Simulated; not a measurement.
Input:

Input:
```yaml
crystal:
  lattice:
    - [1.76583, -5.36935, 0.0]
    - [1.76583, 5.36935, 0.0]
    - [0.0, 0.0, 4.43186]
  atoms:
    - { symbol: Te, position: [0.639, 0.361, 0.25] }
    - { symbol: Ta, position: [0.918, 0.082, 0.25] }
    - { symbol: Te, position: [0.361, 0.639, 0.75] }
    - { symbol: Ta, position: [0.082, 0.918, 0.75] }
kpoints:
  mp_grid: { grid: [7, 7, 6] }
basis: { xc_grid: 2 }
hamiltonian:
  xc: pbe
  pseudopotentials: { kind: paw }
scf:
  occupations: { method: gaussian, width: 0.05 }
relax:
  f_tol: 0.02
  max_steps: 150
  cell: {}
output: { eigenvalues: true }
```

Output (shortened):

```
Pseudopotential: Te, paw, valence charge 16
Pseudopotential: Ta, paw, valence charge 13
Functional definition: PBE
Crystal: 4 atoms, lattice volume = 84.040 Å³
Basis set: ecut = 420 eV, 1647 PW (Γ), exchange–correlation on 80×80×60 points (8 copies of the dense FFT grid, shifted against one another)
Bands: 35, of which v1, the nominal top of the filled ones, is band 29 counted from 1 (28 counted from 0)
Symmetry: 8 space group operations
Space group: Cmcm (ITA 63), of the structure as read, at distance tolerance 4.4e-5 Å
k-points: 64 of 294
SCF 1 converged in 7 iterations: F = -33823.682587 eV  dr2 = 1.46e-8
relax step   1: F+E_penalty+E_count = -33823.68258680 eV  Δ(F+E_penalty+E_count) = +0.000e0 eV  max|allowed force component| = 2.576e-1 eV/Å  Δτ_max = 0.0000 Å  P = +5.023 GPa  Ω = 84.040 Å³  (7 SCF iters, dr2 threshold 1.00e-7 eV, accepted)
Crystal: 4 atoms, lattice volume = 88.817 Å³
Basis set: ecut = 420 eV, 1721 PW (Γ), exchange–correlation on 80×80×60 points (8 copies of the dense FFT grid, shifted against one another)
SCF 2 converged in 6 iterations: F = -33823.881212 eV  dr2 = 1.37e-7
relax step   2: F+E_penalty+E_count = -33823.88121222 eV  Δ(F+E_penalty+E_count) = -1.986e-1 eV  max|allowed force component| = 3.816e-1 eV/Å  Δτ_max = 0.0305 Å  P = -2.869 GPa  Ω = 88.817 Å³  energy of the carried Pulay correction = -1.306e-3 eV  (6 SCF …
Crystal: 4 atoms, lattice volume = 88.172 Å³
Basis set: ecut = 420 eV, 1693 PW (Γ), exchange–correlation on 80×80×60 points (8 copies of the dense FFT grid, shifted against one another)
SCF 3 converged in 6 iterations: F = -33823.961024 eV  dr2 = 4.04e-8
relax step   3: F+E_penalty+E_count = -33823.96102350 eV  Δ(F+E_penalty+E_count) = -7.981e-2 eV  max|allowed force component| = 2.790e-1 eV/Å  Δτ_max = 0.0314 Å  P = -1.263 GPa  Ω = 88.172 Å³  energy of the carried Pulay correction = -1.134e-3 eV  (6 SCF …
Crystal: 4 atoms, lattice volume = 86.837 Å³
Basis set: ecut = 420 eV, 1699 PW (Γ), exchange–correlation on 80×80×60 points (8 copies of the dense FFT grid, shifted against one another)
SCF 4 converged in 6 iterations: F = -33823.894100 eV  dr2 = 2.01e-7
relax step   4: F+E_penalty+E_count = -33823.89409978 eV  Δ(F+E_penalty+E_count) = +6.692e-2 eV  max|allowed force component| = 5.776e-1 eV/Å  Δτ_max = 0.0637 Å  P = +3.029 GPa  Ω = 86.837 Å³  energy of the carried Pulay correction = -7.737e-4 eV  (6 SCF …
Crystal: 4 atoms, lattice volume = 87.620 Å³
Basis set: ecut = 420 eV, 1665 PW (Γ), exchange–correlation on 80×80×60 points (8 copies of the dense FFT grid, shifted against one another)
SCF 5 converged in 9 iterations: F = -33823.993174 eV  dr2 = 6.41e-12
relax step   5: F+E_penalty+E_count = -33823.99317391 eV  Δ(F+E_penalty+E_count) = -3.215e-2 eV  max|allowed force component| = 5.864e-3 eV/Å  Δτ_max = 0.0225 Å  P = +0.075 GPa  Ω = 87.620 Å³  energy of the carried Pulay correction = -9.859e-4 eV  (9 SCF iters, accepted)
Crystal: 4 atoms, lattice volume = 87.611 Å³
SCF 6 converged in 6 iterations: F = -33823.993323 eV  dr2 = 9.25e-11
relax step   6: F+E_penalty+E_count = -33823.99332301 eV  Δ(F+E_penalty+E_count) = -1.491e-4 eV  max|allowed force component| = 1.787e-3 eV/Å  Δτ_max = 0.0012 Å  P = +0.040 GPa  Ω = 87.611 Å³  energy of the carried Pulay correction = -9.835e-4 eV  (6 SCF …
Crystal: 4 atoms, lattice volume = 87.676 Å³
Basis set: ecut = 420 eV, 1669 PW (Γ), exchange–correlation on 80×80×60 points (8 copies of the dense FFT grid, shifted against one another)
SCF 7 converged in 6 iterations: F = -33823.993327 eV  dr2 = 4.10e-11
relax step   7: F+E_penalty+E_count = -33823.99332682 eV  Δ(F+E_penalty+E_count) = -3.808e-6 eV  max|allowed force component| = 1.280e-3 eV/Å  Δτ_max = 0.0004 Å  P = -0.019 GPa  Ω = 87.676 Å³  energy of the carried Pulay correction = -1.001e-3 eV  (6 SCF …
Crystal: 4 atoms, lattice volume = 87.676 Å³
Basis set: ecut = 420 eV, 1669 PW (Γ), exchange–correlation on 80×80×64 points (8 copies of the dense FFT grid, shifted against one another)
SCF 8 converged in 6 iterations: F = -33823.995075 eV  dr2 = 4.95e-13
relax step   8: F+E_penalty+E_count = -33823.99507537 eV  Δ(F+E_penalty+E_count) = -1.749e-3 eV  max|allowed force component| = 1.447e-3 eV/Å  Δτ_max = 0.0000 Å  P = -0.010 GPa  Ω = 87.676 Å³  stress off target by 1.85e-2 GPa  SCF on the basis re-selected at …
SCF converged after 6 iterations
Free energy (F): -33823.995075 eV
Harris-Foulkes:  -33823.995075 eV  (|F-HF|=0.00e0)
Internal energy: -33823.992104 eV  (E = F + TS)
E sigma→0 (E₀):  -33823.993590 eV
Entropy (-TS):   -0.002972 eV (-0.743 meV/atom)
Fermi energy:    16.340460 eV
--- Per-component energies (eV) ---
  E_band       = -623.744395
  E_kinetic    = 1096.859072
  E_local      = -3152.098869  (includes V_loc(G=0)·N_el)
  E_nonlocal   = -590.026216
  E_hartree    = 1814.442332
  E_xc         = -686.549817
  E_vxc        = -618.217489  (∫ρ·V_xc dr)
  E_paw        = -26120.141488  (= ΣΔE_a)
  E_vpaw       = -989.145450  (= ΣTr[D̂ρ^β])
  E_aug_tail   = -0.000092  (compensation charges beyond the density's cutoff)
  E_ewald      = -6186.477027
  E_smearing   = -0.002972  (= −TS)
  E_closure    = 0.000000  (closes the sum)
  Σ components = -33823.995075   (vs F -33823.995075, Δ=0.00e0)
--- Forces (eV/Å), atoms counted from 1 ---
  atom   1  Te     0.00000000     0.00144655     0.00000000
  atom   2  Ta     0.00000000    -0.00019126     0.00000000
  atom   3  Te     0.00000000    -0.00144655     0.00000000
  atom   4  Ta     0.00000000     0.00019126     0.00000000
  max |Σ_I F_I| component: 2.17e-19 eV/Å
--- Stress (GPa, compression-positive) ---
       -0.018494       0.000000       0.000000
        0.000000      -0.007542       0.000000
        0.000000       0.000000      -0.004277
  P = ⅓ Tr σ = -0.0101 GPa (-0.101 kbar)
--- Band table (eV; the first three rows and the last of 64) ---
  k-point 0: bands = ["-52.1532", "-52.1023", "-21.7233", "-21.7230", "-21.7184", "-21.7160", "-21.6993", "-21.6974", "-21.6970", "-21.6918", "-21.6869", "-21.6791", "-18.8542", "-18.8102", "-18.7004", "-18.6744", "-18.6148", "-18.2765", "1.9078", "4.0895", …
  k-point 1: bands = ["-52.1498", "-52.1057", "-21.7232", "-21.7230", "-21.7192", "-21.7171", "-21.6986", "-21.6970", "-21.6958", "-21.6918", "-21.6877", "-21.6800", "-18.8613", "-18.8416", "-18.6940", "-18.6198", "-18.6197", "-18.2937", "2.0680", "3.9881", …
  k-point 2: bands = ["-52.1405", "-52.1151", "-21.7230", "-21.7229", "-21.7206", "-21.7193", "-21.6973", "-21.6965", "-21.6930", "-21.6906", "-21.6895", "-21.6826", "-18.8766", "-18.8763", "-18.6768", "-18.6340", "-18.5211", "-18.3441", "2.5079", "3.6523", …
  k-point 63: bands = ["-52.1278", "-52.1278", "-21.7231", "-21.7231", "-21.7192", "-21.7192", "-21.6966", "-21.6966", "-21.6947", "-21.6947", "-21.6873", "-21.6873", "-18.8924", "-18.8924", "-18.6573", "-18.6573", "-18.4137", "-18.4137", "3.4963", "3.4963", …
--- Relaxed structure (7 steps of the walk, 6 accepted, 1 SCFs on fresh bases) ---
  F+E_penalty+E_count = -33823.99507537 eV   max|allowed force component| = 1.447e-3 eV/Å   (the final SCF, on the basis selected at the relaxed cell)
  cell:  # Å, volume = 87.6755 Å³
    - [1.8088771714951404, -5.077537749988631, -9.933600642592375e-18]
    - [1.8088771714951404, 5.077537749988631, -9.933600642592379e-18]
    - [-2.493123762982816e-17, 0.0, 4.772941949803819]
  atoms:
    - { symbol: Te, position: [0.6369062130987636, 0.3630937869012364, 0.25000000000000006] }
    - { symbol: Ta, position: [0.9227381178031391, 0.07726188219686086, 0.25000000000000006] }
    - { symbol: Te, position: [0.3630937869012364, 0.6369062130987636, 0.7500000000000001] }
    - { symbol: Ta, position: [0.07726188219686086, 0.9227381178031391, 0.7500000000000001] }
```

Cost: roughly 90 core-seconds on shared cores.

The start of the workflow was typed in or built on a structure type; neither database checked (COD, Materials Project) lists it. Whether it is the stable phase at ambient conditions was not checked. The cell was relaxed with PBE under the symmetry of its start; whether a distortion lowers the energy is not shown. No spin polarisation was allowed. Spin–orbit coupling is left out wherever it is not named.

Potentials: the later of the program's two PAW sets.

The program is a plane-wave DFT code.
